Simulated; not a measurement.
AlPd$_{3}$N (anti-perovskite), relaxed with PBEsol (plane waves, PAW): a = 4.077 Å, b = 4.077 Å, c = 4.077 Å, α = 90.00°, β = 90.00°, γ = 90.00°.

| Quantity | Value |
|---|---|
| ΔH_f (eV/atom) | -0.04 |
| B₀ by P(V) fit (GPa) | 193 |

Problem. The same phase is relaxed and computed with PBE in the same code. What are the cell and these values now?

Solution. a = b = c = 4.131 Å, α = β = γ = 90.00°.

* **ΔH_f (eV/atom)**: 0.04
* **B₀ by P(V) fit (GPa)**: 168

Typed or built starts, not in the databases checked: AlPd3N, anti-perovskite. Unstable at this level: AlPd3N, anti-perovskite with PBEsol. All cells were relaxed under the symmetry of their starts (and spin orders); stability against distortions was not tested throughout. Rows with no word on spin ran without spin polarisation. Scalar-relativistic: spin–orbit coupling is off unless named, which matters more the heavier the elements.

Potentials: the later of the program's two PAW sets.

The program is a plane-wave DFT code.

Formation energies count from the lowest solids of the elements computed at the same level, not from gases.
